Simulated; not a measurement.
CaHCl:
```cif
data_H2Ca2Cl2
_chemical_formula_sum 'Cl2 H2 Ca2'
_space_group_name_H-M_alt 'P4/nmm :1'
_space_group_IT_number 129
_space_group_name_Hall 'P 4ab 2ab -1ab'
_cell_length_a 3.74366
_cell_length_b 3.74366
_cell_length_c 7.73645
_cell_angle_alpha 90.000
_cell_angle_beta 90.000
_cell_angle_gamma 90.000
loop_
_space_group_symop_operation_xyz
  'x, y, z'
  '-y+1/2, x+1/2, z'
  '-x, -y, z'
  'y+1/2, -x+1/2, z'
  'x+1/2, -y+1/2, -z'
  '-y, -x, -z'
  '-x+1/2, y+1/2, -z'
  'y, x, -z'
  '-x+1/2, -y+1/2, -z'
  'y, -x, -z'
  'x+1/2, y+1/2, -z'
  '-y, x, -z'
  '-x, y, z'
  'y+1/2, x+1/2, z'
  'x, -y, z'
  '-y+1/2, -x+1/2, z'
loop_
_atom_site_label
_atom_site_type_symbol
_atom_site_symmetry_multiplicity
_atom_site_Wyckoff_symbol
_atom_site_fract_x
_atom_site_fract_y
_atom_site_fract_z
_atom_site_occupancy
Cl1 Cl 2 c 0.00000 0.50000 0.32344 1
H1 H 2 a 0.00000 0.00000 0.00000 1
Ca1 Ca 2 c 0.50000 0.00000 0.17259 1
```

Relaxed at zero pressure with DFT-PBE with PAW potentials, without a dispersion correction. This leaves the layers too far apart: c is 7.74 Å, against 6.84 Å in the measured cell filed in COD. The response along c below is that of this overlong PBE cell, not of the measured crystal.

The volume is raised by 3 % and shape and atoms relax at that volume. What pressure results, and how do the axes share the change?

-0.1 GPa; a -0.3 %, b -0.3 %, c 3.6 %; the energy rises by 0 meV/atom.

The gap sampled on the k-mesh is 3.91 eV before. And after?

3.92 eV.

Give the new structure.


Space group P4/nmm, origin choice 1 (No. 129); a = b = 3.7323 Å, c = 8.0170 Å, α = β = γ = 90.00°

```tsv
atom	site	symmetry	x	y	z
Cl	2c	4mm	0.0000	0.5000	0.3148
H	2a	-4m2	0.0000	0.0000	0.0000
Ca	2c	4mm	0.5000	0.0000	0.1669
```

The phase is kept; no other phase was compared at this pressure.

The workflow started from an entry of the Crystallography Open Database (COD). Whether it is the stable phase at ambient conditions was not checked. The PBE relaxation kept the symmetry of its start; its stability against distortions is not shown here.

Potentials: the later of the program's two PAW sets.
